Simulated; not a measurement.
BaPtSb-type ThIrSi

Computed with an electronic-structure code (plane waves, PAW, 420 eV cutoff): PBEsol, scalar-relativistic, no spin polarisation, 8×8×8 k-mesh, Gaussian smearing of 0.05 eV; PAW files: the program's generated set soft_2.

```
CELL_PARAMETERS angstrom
4.19429 0.00000 0.00000
-2.09714 3.63236 0.00000
0.00000 0.00000 4.00411
ATOMIC_POSITIONS crystal
Th 0.00000 0.00000 0.00000
Ir 0.66667 0.33333 0.50000
Si 0.33333 0.66667 0.50000
```

The structure was built from a prototype; whether the compound forms in it isn't claimed.

Cell and atoms are those of this level's equilibrium.

The cell has space group P-6m2 (read at 0.01 Å). In it the stress is -0.04, -0.04, 0.00, 0.00, 0.00, 0.00 GPa and the largest force component 0.000 eV/Å. Each change below starts from this cell, without further relaxation. Stress is in GPa, positive in compression, in the order xx, yy, zz, yz, xz, xy; energies are counted from the cell above and are free energies with the smearing's entropy, which match forces and stress in a metal.

Q: What happens when atom 3 (Si) is moved by 0.05 Å along z?

A: The energy changes by 5.7 meV per cell, and the force on it along the shift is -0.228 eV/Å (−F/u = 4.57 eV/Å²). Stress: -0.03, -0.03, -0.02, 0.00, 0.00, 0.00.
| atom | Fx (eV/Å) | Fy | Fz |
| --- | --- | --- | --- |
| Th1 | 0.000 | 0.000 | 0.180 |
| Ir2 | 0.000 | 0.000 | 0.049 |
| Si3 | 0.000 | 0.000 | -0.228 |
In a harmonic crystal the energy would rise by −½F·u = ½ × 4.57 × 0.05² eV = 5.7 meV, which matches.

Q: What stress follows from an engineering strain of -2 % in xz, atoms carried along?

A: -0.01, 0.03, -0.07, 0.00, 0.21, 0.00 GPa; the energy changes by 0.7 meV per cell.
The change of the stress over the strain gives a clamped-atom stiffness of about 10.3 GPa for this component.

These numbers lack spin–orbit coupling. The cell is a metal with an odd number of electrons, and spin polarisation wasn't tried.

Run times: 3 timed runs behind this (PBEsol single point; inputs of 3 atoms) needed 4.3 to 17 s of wall time each, on 4 threads (processor not recorded). The program was a development build.
